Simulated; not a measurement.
A model phase of MgO is tetragonal.

Simulated powder pattern, Mo Kα, λ = 0.71073 Å (kinematic, ideal powder, no thermal factors, no anomalous dispersion; the 18 strongest lines at most, above 1 %, up to 2θ = 45°):

```
2θ (°)  I/Imax (%)
------  ----------
10.36           19
14.41           90
14.67          100
16.18           10
16.42          9.1
20.62           26
20.81           15
23.30           20
24.93           24
25.40           82
29.05           22
29.46           40
31.44           18
34.38          9.5
39.39           12
40.53           13
42.25          6.6
44.20          9.3
```

Assign Miller indices and find the cell.

Centring P, a = 5.5654 Å, b = 5.5654 Å, c = 3.2926 Å, α = 90.00°, β = 90.00°, γ = 90.00°. Lines: 10.36° (110), 14.41° (101), 14.67° (200), 16.18° (111), 16.42° (210), 20.62° (211), 20.81° (220), 23.30° (310), 24.93° (002), 25.40° (301), 29.05° (202), 29.46° (321), 31.44° (330), 34.38° (312), 39.39° (501)+(431), 40.53° (332), 42.25° (521), 44.20° (303). The structure behind the pattern has space group P4₂/mnm (No. 136); the lines alone need not fix it.

Cell and atoms are relaxed ones (PBE, not spin-polarised, no dispersion term). This is a model phase: the elements were set into a structure type, and it need not exist. (spglib and pymatgen; tolerance 0.01 Å.)
